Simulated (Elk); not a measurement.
Polar Kerr spectrum of SmAu (Pm-3m)

```
Sm Au
1.0
     3.62100    0.00000    0.00000
     0.00000    3.62100    0.00000
     0.00000    0.00000    3.62100
Sm Au
1 1
Cartesian
  1.8105 1.8105 1.8105
  0.0000 0.0000 0.0000
```

The source of the geometry is a structure as deposited in COD; atoms and cell stay fixed.

Functional, mesh and filling: LDA, 8×8×8 k mesh, Fermi–Dirac smearing of 0.05 eV. Elk is version 11.2.3 with local patches, all-electron APW+lo. Site moments are integrated in spheres about the atoms. Seed fields start moments on Sm1↑.

Spin–orbit coupling is on, with moments along z. The ground state is converged again, to looser thresholds, on a 12×12×12 mesh, where the moments are read and the optical conductivity of independent particles is summed with a Lorentzian width of 0.3 eV and a Drude term of the same width. θ + iε = −σxy/(σxx √(1 + 4πiσxx/ω)) for light along z, polarised along x, and the spin magnetisation along +z, which has the majority spins' angular momentum along −z.

Site moments (μB): Sm1 5.66, Au2 0.05. Cell moment 5.95 μB. Orbital moments in the spheres (μB, signed like the spin moments): Sm1 -1.904, Au2 -0.006.

Q: Where is the Kerr rotation largest under 7 eV, and what does the spectrum look like?

A: +1.01° at 2.6 eV.
```
ħω (eV)  rotation θ (°)  ellipticity ε (°)  Re σxx (10¹⁵ s⁻¹)  ω Im σxy (10³⁰ s⁻²)
   0.40          -0.144             +0.145               7.21               +0.196
   0.60          -0.220             +0.139               5.65               +0.269
   0.80          -0.263             +0.115               4.84               +0.295
   1.00          -0.294             +0.119               4.16               +0.313
   1.20          -0.381             +0.132               3.47               +0.351
   1.40          -0.527             +0.060               3.01               +0.389
   1.60          -0.582             -0.131               2.72               +0.344
   1.80          -0.548             -0.269               2.49               +0.275
   2.00          -0.598             -0.439               2.36               +0.286
   2.20          -0.409             -0.939               2.38               +0.256
   2.39          +0.446             -1.030               2.41               -0.049
   2.59          +1.005             -0.199               2.50               -0.379
   2.79          +0.540             +0.645               2.76               -0.487
   2.99          -0.157             +0.649               3.12               -0.259
   3.19          -0.410             +0.399               3.40               +0.021
   3.39          -0.554             +0.288               3.48               +0.208
   3.59          -0.805             +0.087               3.57               +0.543
   3.79          -0.853             -0.387               3.68               +0.954
   3.99          -0.498             -0.659               3.66               +0.856
   4.19          -0.279             -0.650               3.61               +0.666
   4.39          -0.073             -0.620               3.66               +0.503
   4.59          -0.062             -0.488               3.81               +0.444
   4.79          -0.025             -0.691               4.00               +0.607
   4.99          +0.412             -0.652               4.06               +0.049
   5.19          +0.570             -0.196               4.01               -0.536
   5.39          +0.296             +0.093               3.99               -0.434
   5.59          +0.071             +0.039               4.03               -0.120
   5.79          +0.052             -0.036               4.06               -0.040
   5.99          +0.046             -0.005               4.15               -0.061
   6.19          -0.022             +0.046               4.21               -0.003
   6.39          -0.176             +0.023               4.27               +0.264
   6.59          -0.282             -0.124               4.32               +0.573
   6.78          -0.282             -0.376               4.30               +0.739
   6.98          -0.012             -0.566               4.24               +0.288
```

Elk makes no search for lower states. An unnamed-code run of the same cell ends with similar spin moments, but no second code checked the orbital moments or the optical spectrum, which moves with the basis, the empty states and the mesh. Without U a semilocal functional puts the f levels too near the Fermi level, which can change moments and the order of magnetic states; site and cell moments are spin moments. With open f shells a run can end in a state that isn't the lowest. Elk adds the coupling by second variation, which makes splittings of heavy p states low. The state reached may lie above the lowest one, so it isn't offered as the ground state. The magnetic state is the one that this cell and start allow. It needn't be the compound's measured order, which may need a larger cell or be absent.

Run time: the Elk run behind this (2 atoms in its input) took 4.4 min of wall time on 2 threads of AMD EPYC 7R43 (Zen 3). The command was `OMP_NUM_THREADS=2 elk`. The host was shared with other jobs.
